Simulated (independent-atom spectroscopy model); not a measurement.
**Microprobe k-ratios of CIF₃**

Material: CIF₃, density 2.781 g/cm³ (from a DFT-relaxed cell). k-ratios are calculated against notional pure-element standards by Monte Carlo with 8000 tracks; absorption is included, secondary fluorescence is not, and H to Be give no line. Absorption of lines under 1 keV comes from tables that are poor there, so their k-ratios are uncertain by tens of per cent; lines near an edge of the matrix are ill-defined too.

Beam 25 keV at normal incidence, take-off angle 40°.

| line | mass share (%) | k-ratio | k / mass fraction | escaping fraction | mean depth (nm) |
| --- | --- | --- | --- | --- | --- |
| C Kα | 6.1 | 0.0407 | 0.66 | 0.10 | 1700 |
| I Lα | 64.8 | 0.605 | 0.93 | 0.85 | 1400 |
| F Kα | 29.1 | 0.0726 | 0.25 | 0.11 | 1600 |

Run: 0.99 s of CPU time on 1 thread of Intel(R) Xeon(R) Processor @ 2.60GHz (shared host), peak memory 0.87 GiB. The time includes the standards where they had not yet been cached.
